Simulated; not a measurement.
Input file for the program:

Input:
```yaml
crystal:
  lattice:
    - [2.0524429641, 1.1849784978, 9.2931412789]
    - [-2.0524429641, 1.1849784978, 9.2931412789]
    - [0.0, -2.3699569957, 9.2931412789]
  atoms:
    - { symbol: Bi, position: [0.4013450409, 0.4013450409, 0.4013450409] }
    - { symbol: Bi, position: [0.5986549591, 0.5986549591, 0.5986549591] }
    - { symbol: Se, position: [0.0, 0.0, 0.0] }
    - { symbol: Se, position: [0.209222982, 0.209222982, 0.209222982] }
    - { symbol: Se, position: [0.790777018, 0.790777018, 0.790777018] }
kpoints:
  mp_grid: { grid: [12, 12, 12] }
basis: { xc_grid: 2 }
hamiltonian:
  xc: lda
  pseudopotentials: { paw: { folder: ./paw }, kind: paw }
scf:
  occupations: { method: gaussian, width: 0.05 }
relax:
  f_tol: 0.002
  max_steps: 60
  cell: { stress_tol: 0.008 }
output: { eigenvalues: true }
```

Output (shortened):

```
basis.fft_grid_basis auto: the FFT boxes are laid along the combinations [[1, 0, -1], [0, 1, -1], [0, 0, 1]] of the cell's own vectors, 4.105, 4.105 and 9.591 …
Pseudopotential: Bi, paw, valence charge 15
Pseudopotential: Se, paw, valence charge 16
Functional definition: SPW92
Crystal: 5 atoms, lattice volume = 135.611 Å³
Basis set: ecut = 420 eV, 2617 PW (Γ), FFT grids on a1−a3, a2−a3, a3, exchange–correlation on 60×60×144 points (8 copies of the dense FFT grid, shifted against one another)
Bands: 47, of which v1, the nominal top of the filled ones, is band 39 counted from 1 (38 counted from 0)
Symmetry: 12 space group operations
Space group: R-3m (ITA 166), of the structure as read, at distance tolerance 5.1e-5 Å
k-points: 189 of 1728
SCF iter   1: F=—  HF=-40328.035581 eV  |F-HF|=—  |Δ(HF+E_count)|=         —  Δρ=2.90e-2  dr2=5.41e0  ethr=3.10e-3  ⟨swp⟩=8.4  Hψ=36762  notcnv=0  defer=10
preconditioner: auto → Resta (q_TF=auto, 2.488 Å⁻¹)
SCF iter   2: F=—  HF=-40327.431862 eV  |F-HF|=—  |Δ(HF+E_count)|=   6.04e-1  Δρ=1.42e-2  dr2=8.77e-1  ethr=3.10e-3  ⟨swp⟩=2.5  Hψ=11764  notcnv=0  defer=288
SCF iter   3: F=—  HF=-40327.312608 eV  |F-HF|=—  |Δ(HF+E_count)|=   1.19e-1  Δρ=3.14e-3  dr2=1.71e-2  ethr=1.12e-3  ⟨swp⟩=2.5  Hψ=10250  notcnv=0  defer=288
SCF iter   4: F=—  HF=-40327.312039 eV  |F-HF|=—  |Δ(HF+E_count)|=   5.69e-4  Δρ=7.38e-4  dr2=1.43e-3  ethr=2.19e-5  ⟨swp⟩=2.1  Hψ=17049  notcnv=0  defer=288
SCF iter   5: F=—  HF=-40327.311628 eV  |F-HF|=—  |Δ(HF+E_count)|=   4.11e-4  Δρ=2.65e-4  dr2=1.54e-4  ethr=1.83e-6  ⟨swp⟩=2.0  Hψ=15967  notcnv=0  defer=288
SCF iter   6: F=—  HF=-40327.311607 eV  |F-HF|=—  |Δ(HF+E_count)|=   2.09e-5  Δρ=6.09e-5  dr2=5.20e-6  ethr=1.97e-7  ⟨swp⟩=2.0  Hψ=15967  notcnv=0  defer=288
SCF iter   7: F=—  HF=-40327.311608 eV  |F-HF|=—  |Δ(HF+E_count)|=   1.46e-6  Δρ=2.07e-5  dr2=5.97e-7  ethr=6.67e-9  ⟨swp⟩=2.0  Hψ=16217  notcnv=0  defer=288
SCF iter   8: F=-40327.311609 eV  HF=-40327.311609 eV  |F-HF|=3.04e-8  |Δ(HF+E_count)|=   2.55e-7  Δρ=4.25e-6  dr2=4.04e-8  ethr=1.28e-10  ⟨swp⟩=10.3  Hψ=42001  notcnv=0
SCF 1 converged in 8 iterations: F = -40327.311609 eV  dr2 = 4.04e-8
relax step   1: F+E_penalty+E_count = -40327.31160853 eV  Δ(F+E_penalty+E_count) = +0.000e0 eV  max|allowed force component| = 1.232e-2 eV/Å  Δτ_max = 0.0000 Å  P = +0.015 GPa  Ω = 135.611 Å³  (8 SCF iters, dr2 threshold 1.00e-7 eV, accepted)
Crystal: 5 atoms, lattice volume = 135.741 Å³
iter 1 solved again at ethr=6.82e-8 eV; its pass at ethr=3.10e-3 eV (dr2=5.32e-5 eV) is discarded
SCF iter   1: F=—  HF=-40327.311680 eV  |F-HF|=—  |Δ(HF+E_count)|=         —  Δρ=2.10e-4  dr2=5.02e-5  ethr=6.82e-8  ⟨swp⟩=2.0  Hψ=39549  notcnv=0
preconditioner: auto → Kerker (q_TF=auto, 2.488 Å⁻¹)
SCF iter   2: F=—  HF=-40327.311672 eV  |F-HF|=—  |Δ(HF+E_count)|=   7.57e-6  Δρ=9.54e-5  dr2=1.16e-5  ethr=6.44e-8  ⟨swp⟩=1.5  Hψ=9170  notcnv=0
SCF iter   3: F=—  HF=-40327.311666 eV  |F-HF|=—  |Δ(HF+E_count)|=   6.19e-6  Δρ=1.95e-5  dr2=8.71e-7  ethr=1.48e-8  ⟨swp⟩=2.0  Hψ=16255  notcnv=0
SCF iter   4: F=—  HF=-40327.311662 eV  |F-HF|=—  |Δ(HF+E_count)|=   3.95e-6  Δρ=1.23e-5  dr2=2.86e-7  ethr=1.12e-9  ⟨swp⟩=2.0  Hψ=16255  notcnv=0
SCF iter   5: F=—  HF=-40327.311662 eV  |F-HF|=—  |Δ(HF+E_count)|=   7.92e-8  Δρ=3.24e-6  dr2=3.89e-8  ethr=3.67e-10  ⟨swp⟩=2.9  Hψ=16529  notcnv=0
SCF iter   6: F=-40327.311662 eV  HF=-40327.311662 eV  |F-HF|=5.52e-9  |Δ(HF+E_count)|=   4.10e-9  Δρ=1.72e-6  dr2=4.90e-9  ethr=1.22e-11  ⟨swp⟩=5.0  Hψ=32663  notcnv=0
SCF 2 converged in 6 iterations: F = -40327.311662 eV  dr2 = 4.90e-9
relax step   2: F+E_penalty+E_count = -40327.31166218 eV  Δ(F+E_penalty+E_count) = -5.365e-5 eV  max|allowed force component| = 1.107e-2 eV/Å  Δτ_max = 0.0038 Å  P = +0.012 GPa  Ω = 135.741 Å³  energy of the carried Pulay correction = -1.385e-5 eV  (6 SCF …
Crystal: 5 atoms, lattice volume = 135.830 Å³
Basis set: ecut = 420 eV, 2623 PW (Γ), FFT grids on a1−a3, a2−a3, a3, exchange–correlation on 60×60×144 points (8 copies of the dense FFT grid, shifted against one another)
iter 1 solved again at ethr=3.12e-8 eV; its pass at ethr=3.10e-3 eV (dr2=2.44e-5 eV) is discarded
SCF iter   1: F=—  HF=-40327.311687 eV  |F-HF|=—  |Δ(HF+E_count)|=         —  Δρ=1.65e-4  dr2=2.19e-5  ethr=3.12e-8  ⟨swp⟩=2.7  Hψ=40078  notcnv=0
preconditioner: auto → Kerker (q_TF=auto, 2.487 Å⁻¹)
SCF iter   2: F=—  HF=-40327.311682 eV  |F-HF|=—  |Δ(HF+E_count)|=   4.58e-6  Δρ=8.30e-5  dr2=7.58e-6  ethr=2.81e-8  ⟨swp⟩=1.0  Hψ=8883  notcnv=0
SCF iter   3: F=—  HF=-40327.311681 eV  |F-HF|=—  |Δ(HF+E_count)|=   7.89e-7  Δρ=1.66e-5  dr2=1.49e-6  ethr=9.72e-9  ⟨swp⟩=2.0  Hψ=15459  notcnv=0
SCF iter   4: F=—  HF=-40327.311681 eV  |F-HF|=—  |Δ(HF+E_count)|=   7.22e-8  Δρ=6.49e-6  dr2=3.01e-7  ethr=1.91e-9  ⟨swp⟩=2.0  Hψ=10718  notcnv=0
SCF iter   5: F=—  HF=-40327.311681 eV  |F-HF|=—  |Δ(HF+E_count)|=   9.19e-8  Δρ=3.58e-6  dr2=1.39e-7  ethr=3.86e-10  ⟨swp⟩=2.0  Hψ=16255  notcnv=0
SCF iter   6: F=—  HF=-40327.311681 eV  |F-HF|=—  |Δ(HF+E_count)|=   1.24e-8  Δρ=2.52e-6  dr2=1.34e-8  ethr=1.79e-10  ⟨swp⟩=2.0  Hψ=10307  notcnv=0
SCF iter   7: F=-40327.311681 eV  HF=-40327.311681 eV  |F-HF|=4.87e-10  |Δ(HF+E_count)|=   3.08e-9  Δρ=7.90e-7  dr2=8.80e-10  ethr=9.81e-12  ⟨swp⟩=4.0  Hψ=31750  notcnv=0
SCF 3 converged in 7 iterations: F = -40327.311681 eV  dr2 = 8.80e-10
relax step   3: F+E_penalty+E_count = -40327.31168113 eV  Δ(F+E_penalty+E_count) = -1.894e-5 eV  max|allowed force component| = 9.898e-4 eV/Å  Δτ_max = 0.0025 Å  P = -0.005 GPa  Ω = 135.830 Å³  energy of the carried Pulay correction = -2.326e-5 eV  (7 SCF …
Crystal: 5 atoms, lattice volume = 135.811 Å³
iter 1 solved again at ethr=2.26e-9 eV; its pass at ethr=3.10e-3 eV (dr2=1.77e-6 eV) is discarded
SCF iter   1: F=—  HF=-40327.311684 eV  |F-HF|=—  |Δ(HF+E_count)|=         —  Δρ=2.35e-5  dr2=1.69e-6  ethr=2.26e-9  ⟨swp⟩=2.0  Hψ=38882  notcnv=0
preconditioner: auto → Kerker (q_TF=auto, 2.487 Å⁻¹)
SCF iter   2: F=—  HF=-40327.311684 eV  |F-HF|=—  |Δ(HF+E_count)|=   2.00e-7  Δρ=1.21e-5  dr2=6.06e-7  ethr=2.16e-9  ⟨swp⟩=1.0  Hψ=8883  notcnv=0
SCF iter   3: F=—  HF=-40327.311684 eV  |F-HF|=—  |Δ(HF+E_count)|=   8.94e-8  Δρ=3.48e-6  dr2=1.05e-7  ethr=7.77e-10  ⟨swp⟩=2.4  Hψ=15179  notcnv=0
SCF iter   4: F=—  HF=-40327.311684 eV  |F-HF|=—  |Δ(HF+E_count)|=   1.33e-8  Δρ=2.13e-6  dr2=1.93e-8  ethr=1.35e-10  ⟨swp⟩=2.0  Hψ=11532  notcnv=0
SCF iter   5: F=—  HF=-40327.311684 eV  |F-HF|=—  |Δ(HF+E_count)|=   5.76e-9  Δρ=8.32e-7  dr2=4.63e-9  ethr=2.48e-11  ⟨swp⟩=2.0  Hψ=16253  notcnv=0
SCF iter   6: F=—  HF=-40327.311684 eV  |F-HF|=—  |Δ(HF+E_count)|=  2.55e-10  Δρ=4.04e-7  dr2=6.40e-10  ethr=5.94e-12  ⟨swp⟩=2.1  Hψ=14740  notcnv=0
SCF iter   7: F=-40327.311684 eV  HF=-40327.311684 eV  |F-HF|=2.04e-10  |Δ(HF+E_count)|=  1.38e-10  Δρ=1.69e-7  dr2=1.55e-10  ethr=1.00e-12  ⟨swp⟩=4.6  Hψ=32110  notcnv=0
SCF 4 converged in 7 iterations: F = -40327.311684 eV  dr2 = 1.55e-10
relax step   4: F+E_penalty+E_count = -40327.31168391 eV  Δ(F+E_penalty+E_count) = -2.781e-6 eV  max|allowed force component| = 3.449e-4 eV/Å  Δτ_max = 0.0004 Å  P = +0.000 GPa  Ω = 135.811 Å³  energy of the carried Pulay correction = -2.120e-5 eV  (7 SCF …
Crystal: 5 atoms, lattice volume = 135.811 Å³
iter 1 solved again at ethr=1.74e-7 eV; its pass at ethr=3.10e-3 eV (dr2=1.36e-4 eV) is discarded
SCF iter   1: F=—  HF=-40327.311645 eV  |F-HF|=—  |Δ(HF+E_count)|=         —  Δρ=2.01e-4  dr2=1.13e-6  ethr=1.74e-7  ⟨swp⟩=3.1  Hψ=60777  notcnv=0
preconditioner: auto → Kerker (q_TF=auto, 2.487 Å⁻¹)
SCF iter   2: F=—  HF=-40327.311691 eV  |F-HF|=—  |Δ(HF+E_count)|=   4.57e-5  Δρ=1.02e-4  dr2=2.91e-7  ethr=1.45e-9  ⟨swp⟩=1.4  Hψ=9660  notcnv=0
SCF iter   3: F=—  HF=-40327.311706 eV  |F-HF|=—  |Δ(HF+E_count)|=   1.52e-5  Δρ=4.85e-7  dr2=3.23e-10  ethr=3.73e-10  ⟨swp⟩=1.0  Hψ=8883  notcnv=0
SCF iter   4: F=—  HF=-40327.311706 eV  |F-HF|=—  |Δ(HF+E_count)|=  2.62e-10  Δρ=1.67e-7  dr2=7.45e-11  ethr=1.00e-12  ⟨swp⟩=2.0  Hψ=16234  notcnv=0
SCF iter   5: F=—  HF=-40327.311706 eV  |F-HF|=—  |Δ(HF+E_count)|=  6.55e-11  Δρ=8.29e-8  dr2=2.87e-11  ethr=1.00e-12  ⟨swp⟩=1.0  Hψ=8883  notcnv=0
SCF iter   6: F=—  HF=-40327.311706 eV  |F-HF|=—  |Δ(HF+E_count)|=  2.91e-11  Δρ=2.34e-8  dr2=5.35e-12  ethr=1.00e-12  ⟨swp⟩=1.0  Hψ=8883  notcnv=0
SCF iter   7: F=-40327.311706 eV  HF=-40327.311706 eV  |F-HF|=1.46e-11  |Δ(HF+E_count)|=  2.18e-11  Δρ=1.18e-8  dr2=7.34e-13  ethr=1.00e-12  ⟨swp⟩=5.1  Hψ=32590  notcnv=0
SCF 5 converged in 7 iterations: F = -40327.311706 eV  dr2 = 7.34e-13
relax step   5: F+E_penalty+E_count = -40327.31170612 eV  Δ(F+E_penalty+E_count) = -2.221e-5 eV  max|allowed force component| = 3.529e-4 eV/Å  Δτ_max = 0.0000 Å  P = +0.000 GPa  Ω = 135.811 Å³  stress off target by 2.61e-3 GPa  SCF on the basis re-selected at …
basis re-selected at this cell: Δ(F+E_penalty+E_count) = -2.221e-5 eV, ΔP =  0.000 GPa vs the last step
the relaxation is at rest under the 12 symmetry operations that the run kept from its start: a minimum is not shown …
SCF converged after 7 iterations
Stability not checked: this state was not tested for a lower state beside it, because too few of the mixer's solves of this state at the end of the SCF gave a …
Free energy (F): -40327.311706 eV
Harris-Foulkes:  -40327.311706 eV  (|F-HF|=1.46e-11)
Internal energy: -40327.311675 eV  (E = F + TS)
E sigma→0 (E₀):  -40327.311691 eV
Entropy (-TS):   -0.000031 eV (-0.006 meV/atom)
Fermi energy:    9.324155 eV
--- Per-component energies (eV) ---
  E_band       = -1336.734717
  E_kinetic    = 840.636973
  E_local      = -10406.969075  (includes V_loc(G=0)·N_el)
  E_nonlocal   = -223.695223
  E_hartree    = 5082.548513
  E_xc         = -558.458776
  E_vxc        = -537.847125  (∫ρ·V_xc dr)
  E_paw        = -26838.841400  (= ΣΔE_a)
  E_vpaw       = -1173.956618  (= ΣTr[D̂ρ^β])
  E_aug_tail   = -0.000665  (compensation charges beyond the density's cutoff)
  E_ewald      = -8229.174459
  E_core_change = 6.642438  (= ΣΔE_core)
  E_smearing   = -0.000031  (= −TS)
  E_closure    = 0.000000  (closes the sum)
  Σ components = -40327.311706   (vs F -40327.311706, Δ=0.00e0)
  [band-id]    e_kinetic+e_local+e_nonlocal+2·e_hartree+e_vxc+e_vpaw+e_augmentation_tail = -1336.734708   (vs E_band -1336.734717, Δ=9.80e-6)
--- Forces (eV/Å), atoms counted from 1 ---
  atom   1  Bi     0.00000000     0.00000000    -0.00019451
  atom   2  Bi     0.00000000     0.00000000     0.00019451
  atom   3  Se     0.00000000     0.00000000     0.00000000
  atom   4  Se     0.00000000     0.00000000     0.00035290
  atom   5  Se     0.00000000     0.00000000    -0.00035290
  max |Σ_I F_I| component: 0.0 eV/Å
--- Stress (GPa, compression-positive) ---
        0.001970       0.000000       0.000000
        0.000000       0.001970       0.000000
        0.000000       0.000000      -0.002608
  P = ⅓ Tr σ = 0.0004 GPa (0.004 kbar)
--- Band table (eV; the first three rows and the last of 189) ---
  k-point 0: bands = ["-38.4074", "-38.4074", "-38.4060", "-38.4060", "-38.4041", "-38.4041", "-38.4041", "-38.4041", "-38.4037", "-38.4033", "-38.3062", "-38.2992", "-38.2992", "-38.2710", "-38.2710", "-13.7814", "-13.7814", "-13.7787", "-13.7787", …
  k-point 1: bands = ["-38.4074", "-38.4074", "-38.4060", "-38.4059", "-38.4042", "-38.4042", "-38.4041", "-38.4041", "-38.4037", "-38.4033", "-38.3062", "-38.2992", "-38.2992", "-38.2710", "-38.2710", "-13.7827", "-13.7797", "-13.7796", "-13.7769", …
  k-point 2: bands = ["-38.4074", "-38.4073", "-38.4060", "-38.4059", "-38.4043", "-38.4043", "-38.4040", "-38.4040", "-38.4036", "-38.4032", "-38.3062", "-38.2992", "-38.2992", "-38.2710", "-38.2710", "-13.7867", "-13.7830", "-13.7752", "-13.7726", …
  k-point 188: bands = ["-38.4074", "-38.4074", "-38.4060", "-38.4060", "-38.4041", "-38.4041", "-38.4041", "-38.4041", "-38.4037", "-38.4033", "-38.3062", "-38.2992", "-38.2992", "-38.2710", "-38.2710", "-13.7814", "-13.7814", "-13.7787", "-13.7787", …
--- Relaxed structure (4 steps of the walk, 4 accepted, 1 SCFs on fresh bases) ---
  F+E_penalty+E_count = -40327.31170612 eV   max|allowed force component| = 3.529e-4 eV/Å   (the final SCF, on the basis selected at the relaxed cell)
  cell:  # Å, volume = 135.8108 Å³
    - [2.051823078837479, 1.1846206068796044, 9.312446531831501]
    - [-2.051823078837479, 1.1846206068796044, 9.312446531831501]
    - [0.0, -2.3692412138093117, 9.31244653182513]
  atoms:
    - { symbol: Bi, position: [0.4012671368439785, 0.4012671368439785, 0.4012671368439785] }
    - { symbol: Bi, position: [0.5987328631560215, 0.5987328631560215, 0.5987328631560214] }
    - { symbol: Se, position: [0.0, 0.0, 0.0] }
    - { symbol: Se, position: [0.20943628740701212, 0.20943628740701212, 0.20943628740701212] }
    - { symbol: Se, position: [0.7905637125929879, 0.7905637125929879, 0.7905637125929879] }
```

Cost: around 6 core-minutes (rough) on shared cores.

Symmetry was held in the LDA relaxation. A crystal of weakly bound layers computed without a dispersion correction: the cell and the soft elastic constants depend strongly on that. Spin–orbit coupling is left out wherever it is not named.

Potentials: the earlier of the program's two PAW sets. The files were generated under PBE; for other functionals the program regenerates the frozen cores, and for LDA and PBEsol the local potential too.

The program is a plane-wave DFT code.
